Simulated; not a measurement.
Energy ranking of TmP₂ structures

Theory: DFT PBE, scalar-relativistic, plane waves, PAW, and for the lanthanide a 4f-in-core norm-conserving potential. All cells share a 690 eV cutoff and Γ-centred k meshes spaced at most about 0.3 Å⁻¹ (about 0.25 or finer for metals, 2π included). No spin polarisation.

Formation energies are uncorrected and refer to the elements' standard structures at the same level. The references include black phosphorus.

Temperature and zero-point effects are left out. The comparison covers the computed candidates alone. In P6/mmm at 18.2 Å³/atom, Fm-3m, P6/mmm at 27.1 Å³/atom an odd number of valence electrons (the lanthanide is held trivalent, its 4f shell in the core) allows no gap without spin; another valence of the lanthanide, a larger cell or a magnetic state could open one. The reference form of P is held partly by dispersion forces, which this level lacks.

Invented guesses were relaxed alike, and ends that match in structure were merged. ΔE counts from the first row. Coordination counts P atoms around Tm (those within 1.25 times the shortest such distance or 1.15 times the sum of covalent radii, 1.27 where that leaves under three). The ends were matched against large subsets of the Crystallography Open Database and the Materials Project, so a missing match doesn't prove that a structure is unreported.

```csv
#,reached from,type and space group,atoms,Å³/atom,coordination,ΔE (meV/atom),gap on mesh (eV),in databases
1,Co2B type (I4/mcm),I4/mcm (No. 140),6,19.6,Tm 8,0,0.00,no match
2,HfB2 type (P6/mmm),"AlB2, P6/mmm (No. 191)",3,18.2,Tm 12,243,0.00,no match
3,GdH2 type (Fm-3m),"fluorite, Fm-3m (No. 225)",3,22.5,Tm 8,558,0.00,no match
4,YRh2 type (Fd-3m),"cubic Laves (C15), Fd-3m (No. 227)",6,17.8,Tm 12,689,0.00,no match
5,random cell,P6/mmm (No. 191),3,27.1,Tm 2,1210,0.00,no match
```

The lowest: Space group I4/mcm (No. 140), tetragonal, a = 5.582 Å, c = 7.532 Å. Tm has 8 P at 2.86 Å; P has 1 P at 2.24 Å and 4 Tm at 2.86 Å. Its energy over the elements is −0.90 eV/atom. Whether it is stable depends on the other phases of the system, which aren't compared here. An observed structure of this formula, if there is one, may be missing.

```
Tm P
1.0
    -2.79116    2.79116    3.76610
     2.79116   -2.79116    3.76610
     2.79116    2.79116   -3.76610
Tm P
2 4
Cartesian
  0.0000 0.0000 1.8831
  0.0000 0.0000 5.6492
  0.7904 3.5815 0.0000
  2.0008 0.7904 0.0000
  2.0008 -0.7904 3.7661
  0.7904 2.0008 3.7661
```

The second: Space group P6/mmm (No. 191), hexagonal, a = 4.147 Å, c = 3.656 Å. Around Tm lie 12 P at 3.01 Å; P has 3 P at 2.39 Å and 6 Tm at 3.01 Å. Counting P atoms around Tm, the first has Tm 8 and the second has Tm 12. The first holds P–P pairs (shortest 2.24 Å); the second holds P–P nets (shortest 2.39 Å). Cells relaxed within their symmetry can be saddle points. Some candidate types were left out of the draw beforehand, so a known form may be missing.

The lanthanide is trivalent by construction, without f bands, f moments or other valences. The reference runs of the other elements, and any phases without the lanthanide, used 420 eV, which shifts energies against them by under 10 meV/atom. The lanthanide's reference is the lowest of its hcp, dhcp and fcc cells.
